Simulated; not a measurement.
KF (CsCl type, space group No. 221) at seven volumes, plane-wave PAW PBEsol, scaled uniformly. One row is withheld.

```json
[
 {"V (Å³/atom)": "14.583", "P (GPa)": "4.62", "gap on the k-mesh (eV)": "7.42"},
 {"V (Å³/atom)": "15.064", "P (GPa)": "2.79", "gap on the k-mesh (eV)": "7.16"},
 {"V (Å³/atom)": "15.545", "P (GPa)": "1.26", "gap on the k-mesh (eV)": "6.90"},
 {"V (Å³/atom)": "16.025", "P (GPa)": "-0.01", "gap on the k-mesh (eV)": "6.67"},
 {"V (Å³/atom)": "16.506", "P (GPa)": "?", "gap on the k-mesh (eV)": "?"},
 {"V (Å³/atom)": "16.987", "P (GPa)": "-1.96", "gap on the k-mesh (eV)": "6.25"},
 {"V (Å³/atom)": "17.468", "P (GPa)": "-2.70", "gap on the k-mesh (eV)": "6.06"}
]
```

Question: Fit the shown pressures and predict the withheld one.

Answer: P = (3/2)B₀(x^(7/2) − x^(5/2))[1 + (3/4)(B′ − 4)(x − 1)] with x = (V₀/V)^(2/3). Least squares on the six rows gives V₀ = 16.021 Å³/atom, B₀ = 38.8 GPa, B′ = 5.02. At V = 16.506, x = 0.9803 and P = -1.07 GPa. The run itself gave -1.07 GPa.

Question: Do the same for the gap.

Answer: A parabola in y = ln(V/V₀) gives E_g = 6.67 + (-7.5)y + (5)y² eV; at y = 0.0298 that is 6.45 eV. The run gave 6.45 eV.

Space group Pm-3m (CsCl type). The first step of the workflow began from a Materials Project structure, measured or hypothetical; the Crystallography Open Database copy checked does not list it. It is not the phase usual at ambient conditions (space group No. 225). The cell was relaxed with PBEsol under the symmetry of its start; whether a distortion lowers the energy is not shown.

Potentials: the later of the program's two PAW sets.
